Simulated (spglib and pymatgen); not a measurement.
Space group P4/mmm (No. 123); a = b = 3.053 Å, c = 3.425 Å, α = β = γ = 90.00°

```json
[
 {"atom": "Nb", "site": "1a", "symmetry": "4/mmm", "x": "0.0000", "y": "0.0000", "z": "0.0000"},
 {"atom": "Ru", "site": "1d", "symmetry": "4/mmm", "x": "0.5000", "y": "0.5000", "z": "0.5000"}
]
```

Q: How many optical modes are there at Γ, of which symmetry, and which show in IR and Raman spectra?

A: Point group 4/mmm, 2 atoms in the primitive cell, 6 modes. Γ = 2A2u + 2Eu. Acoustic: A2u + Eu. IR active: A2u + Eu. Raman active: none. Silent: none. (Labels as in phonopy's character tables, standard setting.)

Structure: Materials Project mp-432, relaxed with DFT. By spglib and pymatgen, symprec 0.01 Å.
